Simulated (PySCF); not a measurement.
**GeOH+ (hydrogen on oxygen, linear; SMILES [OH+]=[Ge]): values from several kinds of calculation**

```json
[
 {"quantity": "highest occupied level", "value": "-16.75 eV", "level": "B3LYP/def2-TZVPD, PySCF", "conditions": "[1]"},
 {"quantity": "highest occupied level", "value": "-18.53 eV", "level": "CAM-B3LYP/def2-TZVPD, PySCF", "conditions": "[2]"},
 {"quantity": "highest occupied level", "value": "-15.48 eV", "level": "PBE/def2-TZVPD, PySCF", "conditions": "[1]"},
 {"quantity": "highest occupied level", "value": "-19.55 eV", "level": "ωB97X/def2-TZVPD, PySCF", "conditions": "[1]"},
 {"quantity": "highest occupied level", "value": "-19.55 eV", "level": "ωB97X/def2-TZVPD, PySCF", "conditions": "[2]"},
 {"quantity": "mean static polarisability", "value": "24.1 bohr³", "level": "B3LYP/def2-TZVPD, PySCF", "conditions": "[1]"},
 {"quantity": "mean static polarisability", "value": "23.9 bohr³", "level": "CAM-B3LYP/def2-TZVPD, PySCF", "conditions": "[2]"},
 {"quantity": "mean static polarisability", "value": "24.7 bohr³", "level": "PBE/def2-TZVPD, PySCF", "conditions": "[1]"},
 {"quantity": "mean static polarisability", "value": "23.9 bohr³", "level": "ωB97X/def2-TZVPD, PySCF", "conditions": "[2]"},
 {"quantity": "mean static polarisability", "value": "23.9 bohr³", "level": "ωB97X/def2-TZVPD, PySCF", "conditions": "[1]"},
 {"quantity": "orbital gap", "value": "7.73 eV", "level": "B3LYP/def2-TZVPD, PySCF", "conditions": "[1]"},
 {"quantity": "orbital gap", "value": "10.84 eV", "level": "CAM-B3LYP/def2-TZVPD, PySCF", "conditions": "[2]"},
 {"quantity": "orbital gap", "value": "5.87 eV", "level": "PBE/def2-TZVPD, PySCF", "conditions": "[1]"},
 {"quantity": "orbital gap", "value": "12.97 eV", "level": "ωB97X/def2-TZVPD, PySCF", "conditions": "[2]"},
 {"quantity": "orbital gap", "value": "12.97 eV", "level": "ωB97X/def2-TZVPD, PySCF", "conditions": "[1]"}
]
```

[1] gas phase, geometry PBE0-D3(BJ)/def2-TZVP. [2] gas phase, geometry ωB97X-D3(BJ)/def2-TZVP.

Each value carries the errors of the level beside it; levels differ from row to row.
